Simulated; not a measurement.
**How far is this LaAu from the hull?**

These are results of DFT PBE, scalar-relativistic, plane waves, PAW, not measurements. Settings: cutoff 420 eV, Γ-centred meshes spaced at most about 0.3 Å⁻¹, and about 0.25 Å⁻¹ or finer for metals (2π included), Gaussian smearing. No spin polarisation.

Energies over the elements count from the elements' standard structures at the same level, with no fitted energy shifts.

Temperature and zero-point effects are left out. These runs have no spin–orbit coupling, which can matter for Au.

The competitors are the elements and 4 reference phases of this chemical system (from databases or known types: La14Au51, La2Au, LaAu, LaAu2), relaxed at the same level; other known phases may be missing.

The candidate was reached from: DyP type (Fm-3m).

```
La Au
1.0
     0.00000    3.12650    3.12650
     3.12650    0.00000    3.12650
     3.12650    3.12650    0.00000
La Au
1 1
Direct
  0.00000 0.00000 0.00000
  0.50000 0.50000 0.50000
```

Question: Is it stable, and against what?

Answer: Not the lowest form: another structure of the same formula lies lower. Its formation energy is -0.704 eV/atom. The lowest competing phase at this composition is this:

```tsv
phase	space group	source	share of atoms	ΔE_f (eV/atom)
LaAu	Cmcm (No. 63)	Materials Project	1.0000	-0.832
```

The candidate lies 128 meV/atom above this phase. The candidate matches no cell in the subsets of the Crystallography Open Database and the Materials Project at hand. It is metastable at best. Whether it is a true minimum wasn't tested by phonons. It has the rock salt type.
